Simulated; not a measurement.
Input file for the program:

Input:
```yaml
crystal:
  lattice:
    - [0.0, 2.7406245361, 2.7406245361]
    - [2.7406245361, 0.0, 2.7406245361]
    - [2.7406245361, 2.7406245361, 0.0]
  atoms:
    - { symbol: Cd, position: [0.0, 0.0, 0.0] }
    - { symbol: F, position: [0.25, 0.25, 0.25] }
    - { symbol: F, position: [0.75, 0.75, 0.75] }
kpoints:
  mp_grid: { grid: [9, 9, 9] }
  band_path:
    path:
      - [[0.0, 0.0, 0.0], [0.5, 0.0, 0.5], [0.625, 0.25, 0.625]]  # Γ-X-U
      - [[0.375, 0.375, 0.75], [0.0, 0.0, 0.0], [0.5, 0.5, 0.5], [0.5, 0.25, 0.75], [0.5, 0.0, 0.5]]  # K-Γ-L-W-X
      - [VBM, CBM]
    npoints: 18
basis: { xc_grid: 2 }
hamiltonian:
  xc: pbe
  pseudopotentials: { kind: paw }
scf:
  n_extra_bands: 8
  convergence: { dr2_threshold: 0.0000000001 }
  occupations: { method: fixed }
checkpoint: { write: static.run }
output:
  forces: true
  stress: true
  eigenvalues: true
  cutoff_correction: 700 eV
  dos:
    e_range: [-15.0, 12.0]
    de: 0.05
    nscf_kmesh: { grid: [13, 13, 13] }
    projected: { site_lists: { cell: [Cd, F] } }
```

Output (shortened):

```
Pseudopotential: Cd, paw, valence charge 20
Pseudopotential: F, paw, valence charge 7
Functional definition: PBE
Crystal: 3 atoms, lattice volume = 41.170 Å³
Basis set: ecut = 420 eV, 821 PW (Γ), exchange–correlation on 54×54×54 points (8 copies of the dense FFT grid, shifted against one another)
Bands: 25, of which v1, the nominal top of the filled ones, is band 17 counted from 1 (16 counted from 0)
Symmetry: 48 space group operations
Space group: Fm-3m (ITA 225), of the structure as read, at distance tolerance 3.5e-5 Å
k-points: 35 of 729
SCF iter   1: F=—  HF=-9872.168184 eV  |F-HF|=—  |Δ(HF+E_count)|=         —  Δρ=4.70e-4  dr2=1.61e-5  ethr=1.77e-3  ⟨swp⟩=4.1  Hψ=3056  notcnv=0  defer=178
preconditioner: auto → none
SCF iter   2: F=—  HF=-9872.169112 eV  |F-HF|=—  |Δ(HF+E_count)|=   9.27e-4  Δρ=2.52e-4  dr2=6.27e-6  ethr=4.74e-8  ⟨swp⟩=3.0  Hψ=2109  notcnv=0  defer=208
SCF iter   3: F=—  HF=-9872.169188 eV  |F-HF|=—  |Δ(HF+E_count)|=   7.62e-5  Δρ=1.46e-4  dr2=3.00e-6  ethr=1.85e-8  ⟨swp⟩=2.0  Hψ=1214  notcnv=0  defer=143
SCF iter   4: F=—  HF=-9872.169203 eV  |F-HF|=—  |Δ(HF+E_count)|=   1.53e-5  Δρ=3.71e-5  dr2=1.37e-7  ethr=8.83e-9  ⟨swp⟩=2.1  Hψ=1172  notcnv=0  defer=126
SCF iter   5: F=—  HF=-9872.169205 eV  |F-HF|=—  |Δ(HF+E_count)|=   1.96e-6  Δρ=8.33e-6  dr2=2.26e-8  ethr=4.02e-10  ⟨swp⟩=2.0  Hψ=1214  notcnv=0  defer=128
SCF iter   6: F=—  HF=-9872.169205 eV  |F-HF|=—  |Δ(HF+E_count)|=   2.09e-9  Δρ=2.04e-6  dr2=5.27e-10  ethr=6.66e-11  ⟨swp⟩=2.0  Hψ=1064  notcnv=0  defer=129
SCF iter   7: F=-9872.169205 eV  HF=-9872.169205 eV  |F-HF|=3.64e-12  |Δ(HF+E_count)|=   1.38e-9  Δρ=3.65e-7  dr2=4.00e-11  ethr=1.00e-12  ⟨swp⟩=9.2  Hψ=4434  notcnv=0
SCF 1 converged in 7 iterations: F = -9872.169205 eV  dr2 = 4.00e-11
NSCF: frozen V_eff on 16 k-points
NSCF: frozen V_eff on 16 k-points
NSCF: frozen V_eff on 16 k-points
NSCF: frozen V_eff on 6 k-points
NSCF: frozen V_eff on 2 k-points
NSCF: frozen V_eff on 5 k-points
NSCF: frozen V_eff on 5 k-points
NSCF: frozen V_eff on 5 k-points
NSCF: frozen V_eff on 5 k-points
NSCF: frozen V_eff on 129 k-points
NSCF: frozen V_eff on 84 k-points
SCF converged after 7 iterations
Free energy (F): -9872.169205 eV
Harris-Foulkes:  -9872.169205 eV  (|F-HF|=3.64e-12)
Internal energy: -9872.169205 eV  (E = F + TS)
E sigma→0 (E₀):  -9872.169205 eV
Estimated correction to a cutoff of 700 eV: -0.014851 eV
Fermi energy:    5.656611 eV
--- Per-component energies (eV) ---
  E_band       = -505.333058
  E_kinetic    = 917.065076
  E_local      = -4338.263227  (includes V_loc(G=0)·N_el)
  E_nonlocal   = 183.929746
  E_hartree    = 1916.852317
  E_xc         = -334.808785
  E_vxc        = -424.103266  (∫ρ·V_xc dr)
  E_paw        = -4487.634298  (= ΣΔE_a)
  E_vpaw       = -677.670059  (= ΣTr[D̂ρ^β])
  E_aug_tail   = 0.004081  (compensation charges beyond the density's cutoff)
  E_ewald      = -3729.314116
  E_smearing   =  0.000000  (= −TS)
  E_closure    = 0.000000  (closes the sum)
  Σ components = -9872.169205   (vs F -9872.169205, Δ=0.00e0)
  [band-id]    e_kinetic+e_local+e_nonlocal+2·e_hartree+e_vxc+e_vpaw+e_augmentation_tail = -505.333013   (vs E_band -505.333058, Δ=4.50e-5)
--- Forces (eV/Å), atoms counted from 1 ---
  atom   1  Cd     0.00000000     0.00000000     0.00000000
  atom   2  F      0.00000000     0.00000000     0.00000000
  atom   3  F      0.00000000     0.00000000     0.00000000
  max |Σ_I F_I| component: 4.63e-18 eV/Å
--- Stress (GPa, compression-positive) ---
        0.012934       0.000000       0.000000
        0.000000       0.012934       0.000000
        0.000000       0.000000       0.012934
  P = ⅓ Tr σ = 0.0129 GPa (0.129 kbar)
--- Band table (eV; the first three rows and the last of 35) ---
  k-point 0: bands = ["-92.8152", "-53.9175", "-53.9175", "-53.9175", "-14.8426", "-13.8790", "0.2091", "0.2091", "0.2091", "1.2027", "1.2027", "4.8315", "4.8315", "4.8315", "5.1265", "5.1265", "5.1265", "8.6005", "18.1343", "18.1343", "18.1343", "22.8724", …
  k-point 1: bands = ["-92.8152", "-53.9177", "-53.9176", "-53.9176", "-14.8081", "-13.9090", "0.2500", "0.2500", "0.3234", "1.1918", "1.1918", "4.4385", "4.7370", "4.7370", "5.0832", "5.1526", "5.1526", "9.0501", "17.5531", "18.3006", "18.3006", "23.6784", …
  k-point 2: bands = ["-92.8151", "-53.9183", "-53.9177", "-53.9177", "-14.7123", "-13.9926", "0.3491", "0.3491", "0.6350", "1.1788", "1.1788", "3.8190", "4.5109", "4.5109", "4.7231", "5.1966", "5.1966", "10.1006", "16.5203", "18.7429", "18.7429", "24.2546", …
  k-point 34: bands = ["-92.8151", "-53.9189", "-53.9186", "-53.9182", "-14.3504", "-14.2904", "0.7164", "0.9568", "1.0225", "1.1715", "1.2115", "2.3996", "3.2596", "4.0452", "4.4718", "5.1915", "5.6566", "13.2521", "16.2742", "17.4223", "17.6150", "21.3411", …
```

Cost: roughly 16 core-seconds on shared cores.

The PBE relaxation kept the symmetry of its start. Spin–orbit coupling is left out wherever it is not named.

Potentials: the later of the program's two PAW sets.

The program is a plane-wave DFT code.
